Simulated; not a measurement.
AuIr2:
```xyz
3
Lattice="4.5138 0.0000 0.0000 -2.2569 3.9091 0.0000 0.0000 0.0000 26.0000" Properties=species:S:1:pos:R:3 pbc="T T F"
Au     0.0000     0.0000    13.0000
Ir     0.0000     2.6061    13.0000
Ir     2.2569     1.3030    13.0000
```
Free-standing layer in the xy plane with vacuum along z and no interaction between images.

Relaxed with PBE. Special points in fractions of this cell's reciprocal vectors: Γ (0.000, 0.000, 0.000); M (0.500, 0.000, 0.000); K (0.333, 0.333, 0.000).

List the band energies nearest the Fermi level at these points for PBE (plane waves, PAW).

In eV from the Fermi level; about four levels below and three above (degenerate sets whole), none deeper than 8.9 eV; points with the same levels are listed once.

```tsv
k	below	above
Γ	-2.56 -2.56 -2.35 -2.35 -1.06	0.05 0.48 0.48
M	-0.96 -0.52 -0.41 -0.35	0.19 0.98 1.88
K	-0.61 -0.61 -0.05 -0.05	0.40 1.12 6.21
```

Space group P6/mmm. The layer was typed in or built on a layer type; whether it exists free-standing was not checked. It is flat by the symmetry kept. The PBE relaxation kept the symmetry of its start; whether a distortion lowers the energy is not shown. The run is not spin-polarised. Spin–orbit coupling is left out wherever it is not named.

Potentials: the later of the program's two PAW sets.
